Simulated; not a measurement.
LaN in space group Pnma (No. 62; La on 4c, N on 4c) at seven volumes, DFT-r²SCAN with PAW potentials, shape and atoms relaxed at each. One row is withheld.

| V (Å³/atom) | P (GPa) |
|---|---|
| 17.008 | 14.12 |
| 17.569 | 8.66 |
| 18.130 | 4.03 |
| 18.690 | -0.01 |
| 19.251 | -3.33 |
| 19.812 | -5.85 |
| 20.372 | ? |

**Question.** Fit the shown pressures and predict the withheld one.

**Answer.** Third-order Birch–Murnaghan: P = (3/2)B₀(x^(7/2) − x^(5/2))[1 + (3/4)(B′ − 4)(x − 1)] with x = (V₀/V)^(2/3). Least squares on the six rows gives V₀ = 18.699 Å³/atom, B₀ = 118.4 GPa, B′ = 4.90. At V = 20.372, x = 0.9445 and P = -8.23 GPa. The run itself gave -7.54 GPa. The structure does not merely scale with volume: La lies close to a face-centred cubic arrangement under compression, and its z coordinate moves from 0.250 at the smallest volume to 0.278 at the largest. A single smooth equation of state does not allow for such a growing distortion, so extrapolating it to the expanded cell is unsafe.

The start of the workflow was typed in or built on a structure type; neither database checked (COD, Materials Project) lists it. COD files the formula under space group No. 225. Whether it is the stable phase at ambient conditions was not checked. The cell was relaxed with r²SCAN under the symmetry of its start; its stability against distortions is not shown here. Scalar-relativistic: spin–orbit coupling is off unless named, which matters more the heavier the elements.

Potentials: the earlier of the program's two PAW sets.
